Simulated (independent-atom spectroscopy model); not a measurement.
**Angle-resolved photoemission from 3.1 nm Zr on SiC**

Model calculation of the angle-resolved photoelectron peak ratio of a uniform film on a substrate, with effective attenuation lengths from TPP-2M inelastic mean free paths (nominal band gaps) corrected for elastic scattering by the single-scattering albedo, Dirac-Hartree-Slater cross sections, magic-angle geometry in the dipole approximation. Angles are from the surface normal. Film Zr (6 g/cm³) on SiC (3.21 g/cm³), photon energy 1486.7 eV, peaks Zr 3p3/2 (film) and C 1s (substrate).

Attenuation lengths: 2.03 nm for the film peak in the film, 2.10 nm for the substrate peak in the film and 2.32 nm in the substrate.

The ratio is R = R∞·[1 − exp(−d/(L_f cos θ))]/exp(−d/(L_s cos θ)), with L_f and L_s the first two lengths and R∞ = 3.735 the ratio of the bulk signals, which holds the third.

| emission angle (°) | film/substrate ratio |
| --- | --- |
| 0 | 12.8 |
| 10 | 13.2 |
| 20 | 14.4 |
| 30 | 17.0 |
| 40 | 22.1 |
| 45 | 26.6 |
| 50 | 33.6 |
| 55 | 45.5 |
